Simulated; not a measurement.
Input file for the unnamed code:

Unnamed-code input:
```yaml
crystal:
  lattice:
    - [5.9490952063, 0.0, 0.0]
    - [-2.9745476032, 5.1520675782, 0.0]
    - [0.0, 0.0, 6.465360223]
  atoms:
    - { symbol: Ag, position: [0.0, 0.0, 0.2256813804] }
    - { symbol: Ag, position: [0.0, 0.0, 0.7743186196] }
    - { symbol: Ag, position: [0.0, 0.5, 0.0] }
    - { symbol: Ag, position: [0.5, 0.5, 0.0] }
    - { symbol: Ag, position: [0.5, 0.0, 0.0] }
    - { symbol: Pb, position: [0.6666666667, 0.3333333333, 0.5] }
    - { symbol: Pb, position: [0.3333333333, 0.6666666667, 0.5] }
    - { symbol: O, position: [0.6217837232, 0.6217837232, 0.3084870058] }
    - { symbol: O, position: [0.3782162768, 0.3782162768, 0.6915129942] }
    - { symbol: O, position: [0.3782162768, 0.0, 0.3084870058] }
    - { symbol: O, position: [0.6217837232, 0.0, 0.6915129942] }
    - { symbol: O, position: [0.0, 0.3782162768, 0.3084870058] }
    - { symbol: O, position: [0.0, 0.6217837232, 0.6915129942] }
kpoints:
  mp_grid: { grid: [8, 8, 7] }
hamiltonian:
  xc: r2scan
  pseudopotentials: { kind: paw }
scf:
  occupations: { method: gaussian, width: 0.05 }
relax:
  f_tol: 0.01
  max_steps: 60
  cell: { stress_tol: 0.015 }
output: { eigenvalues: true }
```

Output (shortened):

```
Relaxation: its limit of steps is 60 (relax.max_steps)
Pseudopotentials: kind: paw
Pseudopotential: Ag, paw, valence charge 19
Pseudopotential: Pb, paw, valence charge 14
Pseudopotential: O, paw, valence charge 6
Functional definition: r2SCAN
Crystal: 13 atoms, lattice volume = 198.164 Å³
Basis set: ecut = 500 eV, 4967 PW (Γ), exchange–correlation on 180×180×192 points (64 copies of the dense FFT grid, shifted against one another)
Bands: 96, of which v1, the nominal top of the filled ones, is band 80 counted from 1 (79 counted from 0)
Symmetry: 12 space group operations
Space group: P-31m (ITA 162), of the structure as read, at distance tolerance 5.8e-5 Å
k-points: 55 of 448
PAW frozen core: Ag, regenerated for the run's functional
PAW frozen core: Pb, regenerated for the run's functional
PAW frozen core: O, regenerated for the run's functional
Initial wavefunctions: pseudopotential atomic-orbital guess
Eigensolver: davidson
Functional: x = r2scan, c = r2scan; τ floored in thin density (d = 2e-4 eV/Å³)
all-band conjugate gradients solve this SCF's bands
SCF 1 converged in 8 iterations: F = -65264.750669 eV  dr2 = 7.04e-9
relax step   1: F+E_penalty+E_count = -65264.75066861 eV  Δ(F+E_penalty+E_count) = +0.000e0 eV  max|allowed force component| = 2.129e-3 eV/Å  Δτ_max = 0.0000 Å  P = +0.011 GPa  Ω = 198.164 Å³  (8 SCF iters, dr2 threshold 1.00e-7 eV, accepted)
density extrapolation: transplant  |δρ|_rms = 4.249e-2 e/Å³  SAD shift = 2.076e-3 e/Å³
Crystal: 13 atoms, lattice volume = 198.202 Å³
Initial density: handed on by an earlier stage of this run
Initial wavefunctions: those handed on with the density
the search or the solves at the SCF's close seem to have found levels that the self-consistency loop had missed (the run counts 1) …
SCF 2 converged in 7 iterations: F = -65264.750659 eV  dr2 = 1.75e-10
relax step   2: F+E_penalty+E_count = -65264.75065862 eV  Δ(F+E_penalty+E_count) = +9.987e-6 eV  max|allowed force component| = 1.838e-3 eV/Å  Δτ_max = 0.0009 Å  P = -0.004 GPa  Ω = 198.202 Å³  energy of the carried Pulay correction = -1.609e-5 eV  (7 SCF …
Crystal: 13 atoms, lattice volume = 198.202 Å³
Initial wavefunctions: pseudopotential atomic-orbital guess (no wavefunctions were taken with the density)
SCF 3 converged in 5 iterations: F = -65264.750673 eV  dr2 = 1.04e-11
relax step   3: F+E_penalty+E_count = -65264.75067330 eV  Δ(F+E_penalty+E_count) = -1.467e-5 eV  max|allowed force component| = 1.837e-3 eV/Å  Δτ_max = 0.0000 Å  P = -0.003 GPa  Ω = 198.202 Å³  stress off target by 7.01e-3 GPa  SCF on the basis re-selected at …
SCF converged after 5 iterations
Stability not checked: this state was not tested for a lower state beside it, because too few of the mixer's solves of this state at the end of the SCF gave a …
Free energy (F): -65264.750673 eV
Harris-Foulkes:  -65264.750673 eV  (|F-HF|=0.00e0)
Internal energy: -65264.749231 eV  (E = F + TS)
E sigma→0 (E₀):  -65264.749952 eV
Entropy (-TS):   -0.001443 eV (-0.111 meV/atom)
Fermi energy:    11.834284 eV
--- Per-component energies (eV) ---
  E_band       = -1705.908990
  E_kinetic    = 4268.856214
  E_local      = -17323.412513  (includes V_loc(G=0)·N_el)
  E_nonlocal   = 1414.129162
  E_hartree    = 7539.909273
  E_xc         = -1733.115097
  E_vxc        = -2215.899267  (∫ρ·V_xc dr)
  E_paw        = -41464.463117  (= ΣΔE_a)
  E_vpaw       = -3083.829675  (= ΣTr[D̂ρ^β])
  E_aug_tail   = 0.006144  (compensation charges beyond the density's cutoff)
  E_vtau       = 154.422245  (kinetic-family band-sum trace: ∫τ·v_τ [+ j·A + Jᵃ·Aᵃ] dr)
  E_ewald      = -17965.852102
  E_core_change = -0.807194  (= ΣΔE_core)
  E_smearing   = -0.001443  (= −TS)
  E_closure    = 0.000000  (closes the sum)
  Σ components = -65264.750673   (vs F -65264.750673, Δ=0.00e0)
--- Forces (eV/Å), atoms counted from 1 ---
  atom   1  Ag     0.00000000     0.00000000     0.00103804
  atom   2  Ag     0.00000000     0.00000000    -0.00103804
  atom   3  Ag     0.00000000     0.00000000     0.00000000
  atom   4  Ag     0.00000000     0.00000000     0.00000000
  atom   5  Ag     0.00000000     0.00000000     0.00000000
  atom   6  Pb     0.00000000     0.00000000     0.00000000
  atom   7  Pb     0.00000000     0.00000000     0.00000000
  atom   8  O      0.00048334     0.00083718    -0.00183671
  atom   9  O     -0.00048334    -0.00083718     0.00183671
  atom  10  O     -0.00096669     0.00000000    -0.00183671
  atom  11  O      0.00096669     0.00000000     0.00183671
  atom  12  O      0.00048334    -0.00083718    -0.00183671
  atom  13  O     -0.00048334     0.00083718     0.00183671
  max |Σ_I F_I| component: 1.10e-17 eV/Å
--- Stress (GPa, compression-positive) ---
       -0.007011       0.000000       0.000000
        0.000000      -0.007011       0.000000
        0.000000       0.000000       0.003550
  P = ⅓ Tr σ = -0.0035 GPa (-0.035 kbar)
  The stress holds the Pulay correction. Without it, at fixed plane waves, as pw.x and ABINIT print it: P = -0.0776 GPa
  The stress includes an estimate of the error left by incomplete SCF convergence (largest component 0.0000 GPa).
--- Band table (eV; the first three rows and the last of 55) ---
  k-point 0: bands = ["-82.3944", "-82.3886", "-82.3886", "-81.6547", "-81.6520", "-45.0947", "-45.0497", "-45.0497", "-45.0282", "-45.0162", "-45.0162", "-44.9910", "-44.9910", "-44.9842", "-44.4182", "-44.3755", "-44.2717", "-44.2717", "-44.2683", …
  k-point 1: bands = ["-82.3944", "-82.3886", "-82.3886", "-81.6547", "-81.6520", "-45.0947", "-45.0497", "-45.0497", "-45.0282", "-45.0162", "-45.0162", "-44.9910", "-44.9910", "-44.9842", "-44.4177", "-44.3760", "-44.2717", "-44.2717", "-44.2683", …
  k-point 2: bands = ["-82.3944", "-82.3886", "-82.3886", "-81.6547", "-81.6521", "-45.0947", "-45.0497", "-45.0497", "-45.0282", "-45.0162", "-45.0162", "-44.9910", "-44.9910", "-44.9842", "-44.4165", "-44.3773", "-44.2716", "-44.2716", "-44.2684", …
  k-point 54: bands = ["-82.3919", "-82.3911", "-82.3886", "-81.6547", "-81.6520", "-45.0665", "-45.0565", "-45.0366", "-45.0298", "-45.0296", "-45.0224", "-44.9967", "-44.9926", "-44.9903", "-44.4176", "-44.3761", "-44.2718", "-44.2718", "-44.2683", …
  band table: 96 of 96 bands, residual norms ≤ 1.0e-3 eV
--- Relaxed structure (2 steps of the walk, 2 accepted, 1 SCFs on fresh bases) ---
  F+E_penalty+E_count = -65264.75067330 eV   max|allowed force component| = 1.837e-3 eV/Å   (the final SCF, on the basis selected at the relaxed cell)
to start a new deck from the relaxed geometry:
  cell:  # Å, volume = 198.2025 Å³
    - [5.950372762684783, 2.8873687944719945e-11, 0.0]
    - [-2.9751863813673967, 5.1531739744575775, 0.0]
    - [0.0, 0.0, 6.463831912265704]
  atoms:
    - { symbol: Ag, position: [0.0, 0.0, 0.22581454664097905] }
    - { symbol: Ag, position: [0.0, 0.0, 0.7741854533590212] }
    - { symbol: Ag, position: [2.404829822282228e-42, 0.5, 0.0] }
    - { symbol: Ag, position: [0.5, 0.5, 0.0] }
    - { symbol: Ag, position: [0.5, 0.0, 0.0] }
    - { symbol: Pb, position: [0.6666666666666667, 0.3333333333333333, 0.5000000000000001] }
    - { symbol: Pb, position: [0.3333333333333333, 0.6666666666666666, 0.5000000000000001] }
    - { symbol: O, position: [0.62182343237918, 0.62182343237918, 0.30855487497164036] }
    - { symbol: O, position: [0.37817656762081997, 0.3781765676208199, 0.6914451250283598] }
    - { symbol: O, position: [0.37817656762081997, 0.0, 0.30855487497164036] }
    - { symbol: O, position: [0.62182343237918, 0.0, 0.6914451250283598] }
    - { symbol: O, position: [2.775584406106752e-17, 0.3781765676208199, 0.30855487497164036] }
    - { symbol: O, position: [-5.5510549667954456e-17, 0.62182343237918, 0.6914451250283598] }
```

Cost: very roughly 7 core-minutes on shared cores.

The workflow started from a Materials Project entry (that database holds measured and hypothetical structures alike); the Crystallography Open Database files this formula in space group No. 162, but the cells were not matched. Its standing as an ambient phase is unchecked. The cell was relaxed with r²SCAN under the symmetry of its start; its stability against distortions is not shown here. No spin polarisation was allowed. Scalar-relativistic: spin–orbit coupling is off unless named, which matters more the heavier the elements.

Potentials: the later of the program's two PAW sets.

The unnamed code is a plane-wave DFT program.
